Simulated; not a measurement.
In DFT-r²SCAN with PAW potentials, K2Sn2O3 in the cubic phase (I2_13; K on 8a, Sn on 8a, O on 12b) relaxes to a = 8.361 Å. Sn has 3 nearest neighbours from 2.06 Å (trigonal pyramidal). Its formation energy from the elements is -1.57 eV/atom, with no fitted shifts.

The Kohn–Sham gap is 1.50 eV (indirect). The valence maximum lies at H and the conduction minimum on the Γ–H line, 84 % of the way from Γ (6 equivalent valleys). HSE06 on the same cell gives 1.85 eV. Gap from r²SCAN with spin–orbit coupling: 1.39 eV. Electrons at the band edge weigh 0.48, 0.54, 1.8 mₑ (principal values). The hole mass is 0.25 mₑ (isotropic).

An equation-of-state fit gives a bulk modulus of 26.2 GPa. Bader charges are K +0.82, Sn +1.25, O -1.38 e.

The first step of the workflow began from a Materials Project structure, measured or hypothetical; the Crystallography Open Database copy checked does not list it. COD files the formula under space group No. 166. Its standing as an ambient phase is unchecked. The r²SCAN relaxation kept the symmetry of its start; whether a distortion lowers the energy is not shown. The references are the lowest solids computed at this level, not always the standard phases (solids in place of the gases). Spin–orbit coupling is left out wherever it is not named.

Potentials: the later of the program's two PAW sets.
